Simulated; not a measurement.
# Data sheet: FeBiO3 (DFT)

FeBiO3:
```xyz
10
Lattice="4.7715 2.9990 0.0000 -4.7715 2.9990 0.0000 -3.5365 0.0000 4.6089" Properties=species:S:1:pos:R:3 pbc="T T T"
Bi     1.5157     3.7893     1.1339
Fe     0.0000     1.1979     0.0000
O     -7.1769     3.0639     3.5487
O      3.6405     3.0639     1.0602
O     -4.8315     1.6222     3.1874
Bi    -5.0522     3.7893     3.4750
Fe    -1.7682     4.1969     2.3045
O     -1.0370     3.0639     0.9375
O     -2.4995     3.0639     3.6714
O      1.2950     1.6222     1.4215
```
The run is spin-polarised; directions of the spins, atom by atom: 0 ↑ 0 0 0 0 ↓ 0 0 0.

Space group Ima2 (No. 46); conventional cell a = 7.571 Å, b = 5.809 Å, c = 5.998 Å, α = β = γ = 90.00°.

Method: plane-wave PAW PBE. Structure relaxed to zero pressure with the same functional. Other levels are named where they apply.

Cell and energy:

- Volume per atom: 13.19 Å³
- Density: 7.88 g/cm³
- Formation energy from the elements (no fitted shifts): -1187 meV/atom

Electronic structure:

- Band gap: 1.05 eV (indirect)
- Valence-band maximum: off the standard path, at k = (0.245, -0.245, -0.406) in fractions of the reciprocal vectors
- Conduction-band minimum: at V2 (k = 0.000, 0.500, 0.000 in fractions of the reciprocal vectors) (2 equivalent valleys)
- Smallest direct gap on the standard path: 1.13 eV
- Hole effective mass: 1.3, 1.8, 2.2 mₑ (principal values)

Magnetism:

- Magnetic order: antiferromagnetic
- Net moment: 0.00 μB per atom

The start of the workflow was typed in or built on a structure type; neither database checked (COD, Materials Project) lists it. It is not the phase usual at ambient conditions (space group No. 161). Symmetry was held in the PBE relaxation, as lowered by the spin order; whether a distortion lowers the energy is not shown. The final state is antiferromagnetic, chosen from 3 collinear starts compared on coarse meshes (ties went to the first, and starts can fall back to one state), not a proven ground state. No Hubbard U is applied. Point labels and valley counts follow the cell and symmetry of the run, lower than the named group. The references are the lowest solids computed at this level, not always the standard phases (solids in place of the gases). Spin–orbit coupling is left out wherever it is not named.

Potentials: the later of the program's two PAW sets.
